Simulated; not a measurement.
Question: ScTi$_{3}$C (anti-perovskite, Pm-3m) is relaxed with r²SCAN in a plane-wave PAW code. What lattice parameters of the conventional cell result?

Answer: a = 4.309 Å.

Question: Is it a metal or does it have a gap at this level?

Answer: No gap at this level.

The start of the workflow was typed in or built on a structure type; neither database checked (COD, Materials Project) lists it. Its standing as an ambient phase is unchecked. The cell was relaxed with r²SCAN under the symmetry of its start; whether a distortion lowers the energy is not shown. No spin polarisation was allowed.

Potentials: the earlier of the program's two PAW sets. The files were generated under PBE; for other functionals the program regenerates the frozen cores, and for LDA and PBEsol the local potential too.
